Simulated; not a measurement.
Here is the system:

Rb2Te:
```cif
data_Rb2Te
_chemical_formula_sum 'Rb2 Te1'
_space_group_name_H-M_alt 'P 1'
_space_group_IT_number 1
_cell_length_a 5.96257
_cell_length_b 5.96257
_cell_length_c 5.96257
_cell_angle_alpha 60.000
_cell_angle_beta 60.000
_cell_angle_gamma 60.000
loop_
_space_group_symop_operation_xyz
  'x, y, z'
loop_
_atom_site_label
_atom_site_type_symbol
_atom_site_fract_x
_atom_site_fract_y
_atom_site_fract_z
_atom_site_occupancy
Rb1 Rb 0.25000 0.25000 0.25000 1
Rb2 Rb 0.75000 0.75000 0.75000 1
Te1 Te 0.00000 0.00000 0.00000 1
```

This is the PBEsol-relaxed structure.

### Question
All from PBEsol in a plane-wave PAW code, unless another level is named. Predict the gap with spin–orbit coupling.

### Answer
1.71 eV.

### Question
Predict the band gap.

### Answer
1.90 eV (indirect).

### Question
What about the electron effective mass with spin–orbit coupling?

### Answer
0.29 mₑ (isotropic).

### Question
And the HSE06 gap on the PBEsol cell?

### Answer
2.74 eV.

### Question
And the weight of the valence-edge state by species (Voronoi cells)?

### Answer
Te 83 %, Rb 17 %.

Space group Fm-3m (anti-fluorite). The first step of the workflow began from a Materials Project structure, measured or hypothetical; the Crystallography Open Database copy checked does not list it. Whether it is the stable phase at ambient conditions was not checked. The PBEsol relaxation kept the symmetry of its start; whether a distortion lowers the energy is not shown. Spin–orbit coupling is left out wherever it is not named.

Potentials: the later of the program's two PAW sets.
